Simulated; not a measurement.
Method: PBEsol, scalar-relativistic; collinear spin; PAW, 420 eV, 10×10×8 k-mesh, Gaussian smearing of 0.05 eV; PAW files: the program's generated set soft_2.

A crystal of composition XIr, relaxed at this level of theory, gives this pattern between 10° and 80°.

Cu Kα1 powder pattern (kinematic, no thermal factors).
```tsv
2θ (°)	relative intensity
36.82	100
42.60	34
43.12	16
61.82	12
62.22	23
74.17	28
74.91	14
78.34	12
```

Question: Which lattice and cell does the pattern come from?

Answer: Tetragonal, space group P4/mmm (No. 123), a = 2.999 Å, b = 2.999 Å, c = 4.192 Å, α = 90.00°, β = 90.00°, γ = 90.00°. The line positions fix the lattice at most, not the space group, and lines under 1 % of the strongest aren't listed; this is the group of the computed cell.

A compound XIr has these computed properties.

```
Band gap                                              : zero (metallic)
Density of states at the Fermi level                  : 1.1 states/(eV·atom)
Magnetic state                                        : non-magnetic (the starting moments died out)
Site spin moments                                     : none
f electrons (orthogonalised atomic orbitals)          : X 1.86
Formation energy from the elements (0 K, uncorrected) : -0.56 eV/atom
```

Sites: X on 1a, Ir on 1d.

Question: Which element is X?
A. Pa
B. Ra
C. Ac
D. At

Answer: A. X is Pa, so the compound is PaIr.

The start was a prototype's sites filled with these elements, not a measured cell.

No spin–orbit coupling, a notable omission for heavy elements. The run wasn't fully tested for a lower electronic state. The starting moments died out; a magnetic state reached from other starts isn't excluded.

Run time: the run behind this (2 atoms in its input, 2 SCF iterations) took 25 s of wall time on 4 threads (processor not recorded). Launch command: `dft run input.yaml --threads 4 --pin off --max-ram 4096MiB --backend cpu --events-out ev --progress --plain --runs-dir out`. The program was a development build.
